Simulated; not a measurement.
Input file for the program:

Input:
```yaml
crystal:
  lattice:
    - [5.8566780354, 0.0, 0.0]
    - [0.0, 5.8566780354, 0.0]
    - [0.0, 0.0, 3.3715365826]
  atoms:
    - { symbol: B, position: [0.3227298041, 0.6772701959, 0.0] }
    - { symbol: B, position: [0.6772701959, 0.3227298041, 0.0] }
    - { symbol: B, position: [0.8227298041, 0.8227298041, 0.5] }
    - { symbol: B, position: [0.1772701959, 0.1772701959, 0.5] }
    - { symbol: As, position: [0.3183826883, 0.3183826883, 0.0] }
    - { symbol: As, position: [0.6816173117, 0.6816173117, 0.0] }
    - { symbol: As, position: [0.1816173117, 0.8183826883, 0.5] }
    - { symbol: As, position: [0.8183826883, 0.1816173117, 0.5] }
kpoints:
  mp_grid: { grid: [5, 5, 8] }
  band_path:
    path:
      - [[0.0, 0.0, 0.0], [0.0, 0.5, 0.0], [0.5, 0.5, 0.0], [0.0, 0.0, 0.0], [0.0, 0.0, 0.5], [0.0, 0.5, 0.5], [0.5, 0.5, 0.5], [0.0, 0.0, 0.5]]  # Γ-X-M-Γ-Z-R-A-Z
      - [[0.0, 0.5, 0.0], [0.0, 0.5, 0.5]]  # X-R
      - [[0.5, 0.5, 0.0], [0.5, 0.5, 0.5]]  # M-A
      - [VBM, CBM]
    npoints: 12
hamiltonian:
  xc: r2scan
  pseudopotentials: { kind: paw }
scf:
  n_extra_bands: 16
  convergence: { dr2_threshold: 0.0000000001 }
  occupations: { method: fixed }
checkpoint: { write: static.run }
output:
  forces: true
  stress: true
  eigenvalues: true
  cutoff_correction: 700 eV
  dos:
    e_range: [-15.0, 12.0]
    de: 0.05
    nscf_kmesh: { grid: [7, 7, 12] }
    projected: { site_lists: { cell: [As, B] } }
```

Output (shortened):

```
Pseudopotential: B, paw, valence charge 3
Pseudopotential: As, paw, valence charge 15
Functional definition: r2SCAN
Crystal: 8 atoms, lattice volume = 115.646 Å³
Basis set: ecut = 500 eV, 2969 PW (Γ), exchange–correlation on 180×180×100 points (64 copies of the dense FFT grid, shifted against one another)
Bands: 52, of which v1, the nominal top of the filled ones, is band 36 counted from 1 (35 counted from 0)
Symmetry: 16 space group operations
Space group: P42/mnm (ITA 136), of the structure as read, at distance tolerance 4.9e-5 Å
k-points: 30 of 200
SCF iter   1: F=—  HF=-20084.184091 eV  |F-HF|=—  |Δ(HF+E_count)|=         —  Δρ=5.56e-3  dr2=3.64e-2  dr2_τ=3.67e-1  ethr=1.77e-3  ⟨swp⟩=5.0  Hψ=5106  notcnv=0  defer=413
preconditioner: auto → Resta (q_TF=auto, 2.521 Å⁻¹)
SCF iter   2: F=—  HF=-20084.283984 eV  |F-HF|=—  |Δ(HF+E_count)|=   9.99e-2  Δρ=2.95e-3  dr2=6.26e-3  dr2_τ=2.32e-4  ethr=5.06e-5  ⟨swp⟩=2.2  Hψ=2954  notcnv=0  defer=417
SCF iter   3: F=—  HF=-20084.284799 eV  |F-HF|=—  |Δ(HF+E_count)|=   8.15e-4  Δρ=1.44e-3  dr2=1.44e-3  dr2_τ=2.59e-5  ethr=8.69e-6  ⟨swp⟩=2.7  Hψ=1724  notcnv=0  defer=418
SCF iter   4: F=—  HF=-20084.285183 eV  |F-HF|=—  |Δ(HF+E_count)|=   3.84e-4  Δρ=2.40e-4  dr2=6.42e-5  dr2_τ=1.11e-6  ethr=2.00e-6  ⟨swp⟩=2.1  Hψ=1554  notcnv=0  defer=418
SCF iter   5: F=—  HF=-20084.285206 eV  |F-HF|=—  |Δ(HF+E_count)|=   2.26e-5  Δρ=4.63e-5  dr2=2.43e-6  dr2_τ=4.43e-8  ethr=8.92e-8  ⟨swp⟩=2.1  Hψ=1571  notcnv=0  defer=328
SCF iter   6: F=—  HF=-20084.285206 eV  |F-HF|=—  |Δ(HF+E_count)|=   1.46e-7  Δρ=7.75e-6  dr2=3.70e-8  dr2_τ=1.07e-9  ethr=3.37e-9  ⟨swp⟩=3.0  Hψ=2384  notcnv=0  defer=320
SCF iter   7: F=—  HF=-20084.285206 eV  |F-HF|=—  |Δ(HF+E_count)|=   1.27e-8  Δρ=7.33e-7  dr2=3.25e-10  dr2_τ=1.92e-11  ethr=5.13e-11  ⟨swp⟩=2.0  Hψ=2353  notcnv=0  defer=319
SCF iter   8: F=-20084.285206 eV  HF=-20084.285206 eV  |F-HF|=3.64e-12  |Δ(HF+E_count)|=  8.08e-10  Δρ=1.48e-7  dr2=1.73e-11  dr2_τ=6.14e-13  ethr=1.00e-12  ⟨swp⟩=11.8  Hψ=7881  notcnv=0
SCF 1 converged in 8 iterations: F = -20084.285206 eV  dr2 = 1.73e-11
NSCF: frozen V_eff on 40 k-points
NSCF: frozen V_eff on 40 k-points
NSCF: frozen V_eff on 40 k-points
NSCF: frozen V_eff on 34 k-points
NSCF: frozen V_eff on 5 k-points
NSCF: frozen V_eff on 13 k-points
NSCF: frozen V_eff on 7 k-points
NSCF: frozen V_eff on 13 k-points
NSCF: frozen V_eff on 8 k-points
NSCF: frozen V_eff on 8 k-points
NSCF: frozen V_eff on 8 k-points
NSCF: frozen V_eff on 124 k-points
NSCF: frozen V_eff on 70 k-points
SCF converged after 8 iterations
Free energy (F): -20084.285206 eV
Harris-Foulkes:  -20084.285206 eV  (|F-HF|=3.64e-12)
Internal energy: -20084.285206 eV  (E = F + TS)
E sigma→0 (E₀):  -20084.285206 eV
Estimated correction to a cutoff of 700 eV: -0.003469 eV
Fermi energy:    10.311402 eV
--- Per-component energies (eV) ---
  E_band       = -949.784739
  E_kinetic    = 604.000768
  E_local      = -7156.010571  (includes V_loc(G=0)·N_el)
  E_nonlocal   = -2630.384143
  E_hartree    = 3924.207422
  E_xc         = -421.438171
  E_vxc        = -501.097926  (∫ρ·V_xc dr)
  E_paw        = -7716.276949  (= ΣΔE_a)
  E_vpaw       = 860.132521  (= ΣTr[D̂ρ^β])
  E_aug_tail   = -0.000029  (compensation charges beyond the density's cutoff)
  E_vtau       = 25.159642  (kinetic-family band-sum trace: ∫τ·v_τ [+ j·A + Jᵃ·Aᵃ] dr)
  E_ewald      = -6682.480132
  E_core_change = -5.903399  (= ΣΔE_core)
  E_smearing   =  0.000000  (= −TS)
  E_closure    =  0.000000  (closes the sum)
  Σ components = -20084.285206   (vs F -20084.285206, Δ=0.00e0)
  [band-id]    e_kinetic+e_local+e_nonlocal+2·e_hartree+e_vxc+e_vpaw+e_augmentation_tail+e_vtau = -949.784894   (vs E_band -949.784739, Δ=-1.55e-4)
--- Forces (eV/Å), atoms counted from 1 ---
  atom   1  B     -0.00045249     0.00045249     0.00000000
  atom   2  B      0.00045249    -0.00045249     0.00000000
  atom   3  B     -0.00045249    -0.00045249     0.00000000
  atom   4  B      0.00045249     0.00045249     0.00000000
  atom   5  As    -0.00040512    -0.00040512     0.00000000
  atom   6  As     0.00040512     0.00040512     0.00000000
  atom   7  As     0.00040512    -0.00040512     0.00000000
  atom   8  As    -0.00040512     0.00040512     0.00000000
  max |Σ_I F_I| component: 1.41e-17 eV/Å
--- Stress (GPa, compression-positive) ---
        0.006638       0.000000       0.000000
        0.000000       0.006638       0.000000
        0.000000       0.000000      -0.002076
  P = ⅓ Tr σ = 0.0037 GPa (0.037 kbar)
--- Band table (eV; the first three rows and the last of 30) ---
  k-point 0: bands = ["-26.4369", "-26.4369", "-26.4344", "-26.4335", "-26.4296", "-26.4286", "-26.4241", "-26.4241", "-26.4241", "-26.4241", "-26.4234", "-26.4232", "-26.4225", "-26.4217", "-26.4048", "-26.4048", "-26.4037", "-26.3996", "-26.3996", …
  k-point 1: bands = ["-26.4370", "-26.4370", "-26.4348", "-26.4330", "-26.4279", "-26.4273", "-26.4254", "-26.4244", "-26.4244", "-26.4229", "-26.4222", "-26.4222", "-26.4217", "-26.4207", "-26.4047", "-26.4047", "-26.4039", "-26.3998", "-26.3998", …
  k-point 2: bands = ["-26.4373", "-26.4373", "-26.4354", "-26.4317", "-26.4287", "-26.4251", "-26.4248", "-26.4248", "-26.4242", "-26.4239", "-26.4191", "-26.4187", "-26.4187", "-26.4175", "-26.4046", "-26.4046", "-26.4043", "-26.3999", "-26.3999", …
  k-point 29: bands = ["-26.4401", "-26.4396", "-26.4329", "-26.4320", "-26.4289", "-26.4289", "-26.4249", "-26.4244", "-26.4230", "-26.4230", "-26.4150", "-26.4150", "-26.4122", "-26.4121", "-26.4046", "-26.4041", "-26.4019", "-26.4018", "-26.3996", …
```

Cost: roughly 2.0 core-minutes on shared cores.

Space group P4_2/mnm. The start of the workflow was typed in or built on a structure type; neither database checked (COD, Materials Project) lists it. It is not the phase usual at ambient conditions (space group No. 216). The cell was relaxed with r²SCAN under the symmetry of its start; its stability against distortions is not shown here. Spin–orbit coupling is left out wherever it is not named.

Potentials: the later of the program's two PAW sets.

The program is a plane-wave DFT code.
